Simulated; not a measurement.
Input:

Input:
```yaml
crystal:
  lattice:
    - [3.3637799823, 0.0, 0.0]
    - [-1.6818899911, 2.9131189174, 0.0]
    - [0.0, 0.0, 39.0]
  periodic: [true, true, false]
  atoms:
    - { symbol: Te, position: [0.3333333333, 0.6666666667, 0.4212318702] }
    - { symbol: Nb, position: [0.6666666667, 0.3333333333, 0.4735528032] }
    - { symbol: N, position: [0.0, 0.0, 0.5] }
    - { symbol: Nb, position: [0.3333333333, 0.6666666667, 0.5264471968] }
    - { symbol: Te, position: [0.6666666667, 0.3333333333, 0.5787681298] }
kpoints:
  mp_grid: { grid: [24, 24, 1] }
hamiltonian:
  xc: r2scan
  dispersion: d4
  pseudopotentials: { kind: paw }
scf:
  occupations: { method: gaussian, width: 0.05 }
relax:
  f_tol: 0.005
  max_steps: 150
output:
  eigenvalues: true
  stress: true
  write_potential: true
  volumetric_format: []
```

Output (shortened):

```
WARN output.stress: scf.convergence.dr2_threshold = 2.5e-8 eV (the default of a walk held to its f_tol) is looser than the 5e-10 eV advised for a printed …
Pseudopotential: Te, paw, valence charge 16
Pseudopotential: Nb, paw, valence charge 13
Pseudopotential: N, paw, valence charge 5
Functional definition: r2SCAN
Crystal: 5 atoms, lattice volume = 382.165 Å³
Basis set: ecut = 500 eV, 9647 PW (Γ), exchange–correlation on 100×100×1152 points (64 copies of the dense FFT grid, shifted against one another)
Bands: 38, of which v1, the nominal top of the filled ones, is band 32 counted from 1 (31 counted from 0)
Symmetry: 12 space group operations
Space group: P-3m1 (ITA 164), of the structure as read, at distance tolerance 7.3e-5 Å
k-points: 61 of 576
SCF 1 converged in 7 iterations: F = -23505.760369 eV  dr2 = 4.50e-7
relax step   1: F+E_penalty+E_count = -23505.76036908 eV  Δ(F+E_penalty+E_count) = +0.000e0 eV  max|allowed force component| = 3.389e-1 eV/Å  Δτ_max = 0.0000 Å  (7 SCF iters, dr2 threshold 6.25e-7 eV, accepted)
Crystal: 5 atoms, lattice volume = 382.165 Å³
SCF 2 converged in 7 iterations: F = -23505.712504 eV  dr2 = 5.42e-6
  Residual-converged pass: ⟨swp⟩=1.0  Hψ=2564  notcnv=0  max |occ|·‖R‖ = 7.0e-9 eV (tolerance 1.0e-8 eV)  dr2=5.42e-6  dr2_τ=2.61e-7  dr2_onsite=2.66e-7  max |Δocc| = 8.3e-11
relax step   2: F+E_penalty+E_count = -23505.71250387 eV  Δ(F+E_penalty+E_count) = +4.787e-2 eV  max|allowed force component| = 7.355e-1 eV/Å  Δτ_max = 0.1540 Å  (7 SCF iters, dr2 threshold 7.18e-6 eV, rejected (line search))
Crystal: 5 atoms, lattice volume = 382.165 Å³
SCF 3 converged in 8 iterations: F = -23505.787384 eV  dr2 = 1.90e-8
relax step   3: F+E_penalty+E_count = -23505.78738402 eV  Δ(F+E_penalty+E_count) = -2.701e-2 eV  max|allowed force component| = 1.091e-1 eV/Å  Δτ_max = 0.0546 Å  (8 SCF iters, accepted)
Crystal: 5 atoms, lattice volume = 382.165 Å³
SCF 4 converged in 4 iterations: F = -23505.787804 eV  dr2 = 5.71e-7
relax step   4: F+E_penalty+E_count = -23505.78780416 eV  Δ(F+E_penalty+E_count) = -4.201e-4 eV  max|allowed force component| = 1.925e-2 eV/Å  Δτ_max = 0.0032 Å  (4 SCF iters, dr2 threshold 7.44e-7 eV, accepted)
Crystal: 5 atoms, lattice volume = 382.165 Å³
SCF 5 converged in 5 iterations: F = -23505.787825 eV  dr2 = 3.68e-9
relax step   5: F+E_penalty+E_count = -23505.78782528 eV  Δ(F+E_penalty+E_count) = -2.112e-5 eV  max|allowed force component| = 4.510e-4 eV/Å  Δτ_max = 0.0009 Å  (5 SCF iters, accepted)
Crystal: 5 atoms, lattice volume = 382.165 Å³
SCF 6 converged in 2 iterations: F = -23505.787825 eV  dr2 = 6.77e-9
WARN: The output density's exchange-correlation potential varies sharply where the density is thin …
SCF converged after 2 iterations
Stability not checked: this state was not tested for a lower state beside it, because too few of the mixer's solves of this state at the end of the SCF gave a …
Free energy (F): -23505.787825 eV
Harris-Foulkes:  -23505.787825 eV  (|F-HF|=4.84e-9)
Internal energy: -23505.786339 eV  (E = F + TS)
E sigma→0 (E₀):  -23505.787082 eV
Entropy (-TS):   -0.001486 eV (-0.297 meV/atom)
Fermi energy:    -4.112699 eV
--- Per-component energies (eV) ---
  E_band       = -1815.844510
  E_kinetic    = 1284.566310
  E_local      = -260370.255241  (includes V_loc(G=0)·N_el)
  E_nonlocal   = -337.046179
  E_hartree    = 129680.929244
  E_xc         = -632.189572
  E_vxc        = -784.927644  (∫ρ·V_xc dr)
  E_paw        = -15681.986476  (= ΣΔE_a)
  E_vpaw       = -1018.210235  (= ΣTr[D̂ρ^β])
  E_aug_tail   = -0.000047  (compensation charges beyond the density's cutoff)
  E_vtau       = 48.169940  (kinetic-family band-sum trace: ∫τ·v_τ [+ j·A + Jᵃ·Aᵃ] dr)
  E_ewald      = 122550.636867
  E_disp       = -0.596530  (pairwise vdW)
  E_core_change = 0.155285  (= ΣΔE_core)
  E_smearing   = -0.001486  (= −TS)
  E_closure    = 0.000000  (closes the sum)
  Σ components = -23505.787825   (vs F -23505.787825, Δ=0.00e0)
--- Forces (eV/Å), atoms counted from 1 ---
  atom   1  Te     0.00000000     0.00000000     0.00029287
  atom   2  Nb     0.00000000     0.00000000    -0.00043679
  atom   3  N      0.00000000     0.00000000     0.00000000
  atom   4  Nb     0.00000000     0.00000000     0.00043679
  atom   5  Te     0.00000000     0.00000000    -0.00029287
  max |Σ_I F_I| component: 1.85e-17 eV/Å
--- 2D stress c σ (N/m, compression-positive) ---
        4.331780       0.000000       0.000000
        0.000000       4.331780       0.000000
        0.000000       0.000000       0.000000
  P = ½ c Tr σ = 4.3318 N/m
--- Band table (eV; the first three rows and the last of 61) ---
  k-point 0: bands = ["-61.8225", "-61.6510", "-42.2376", "-42.2376", "-42.2376", "-42.2376", "-42.1671", "-42.1671", "-42.1670", "-42.1670", "-42.1616", "-42.1616", "-37.6216", "-37.0682", "-37.0682", "-36.8891", "-36.8891", "-36.8455", "-21.4412", …
  k-point 1: bands = ["-61.8212", "-61.6510", "-42.2376", "-42.2376", "-42.2369", "-42.2369", "-42.1674", "-42.1673", "-42.1671", "-42.1671", "-42.1613", "-42.1613", "-37.6198", "-37.0805", "-37.0717", "-36.8937", "-36.8886", "-36.8415", "-21.4308", …
  k-point 2: bands = ["-61.8175", "-61.6511", "-42.2377", "-42.2377", "-42.2349", "-42.2349", "-42.1683", "-42.1682", "-42.1674", "-42.1673", "-42.1603", "-42.1602", "-37.6147", "-37.1140", "-37.0816", "-36.9070", "-36.8873", "-36.8319", "-21.4010", …
  k-point 60: bands = ["-61.6960", "-61.6960", "-42.2183", "-42.2183", "-42.2147", "-42.2147", "-42.1799", "-42.1797", "-42.1791", "-42.1791", "-42.1390", "-42.1390", "-37.5174", "-37.4792", "-37.4792", "-37.0348", "-36.8832", "-36.8832", "-21.0291", …
--- Relaxed structure (5 steps of the walk, 4 accepted, 0 SCFs on fresh bases) ---
  F+E_penalty+E_count = -23505.78782528 eV   max|allowed force component| = 4.510e-4 eV/Å
  cell:  # Å, volume = 382.1646 Å³
    - [3.363779982292281, -2.8867516746867592e-11, 0.0]
    - [-1.6818899911211405, 2.9131189174211185, 0.0]
    - [0.0, 0.0, 39.0]
  atoms:
    - { symbol: Te, position: [0.3333333333333333, 0.6666666666666666, 0.419858551218233] }
    - { symbol: Nb, position: [0.6666666666666666, 0.3333333333333333, 0.47282699567574815] }
    - { symbol: N, position: [0.0, 0.0, 0.5] }
    - { symbol: Nb, position: [0.3333333333333333, 0.6666666666666666, 0.527173004324252] }
    - { symbol: Te, position: [0.6666666666666666, 0.3333333333333333, 0.5801414487817672] }
```

Cost: about 9 core-minutes (a rough figure) on shared cores.

This run is a variant of the relaxed cell: strain -2 % along x, -2 % along y, atoms relaxed.

The layer was typed in or built on a layer type; whether it exists free-standing was not checked. The strained cell keeps its size and symmetry.

Potentials: the later of the program's two PAW sets.

The program is a plane-wave DFT code.
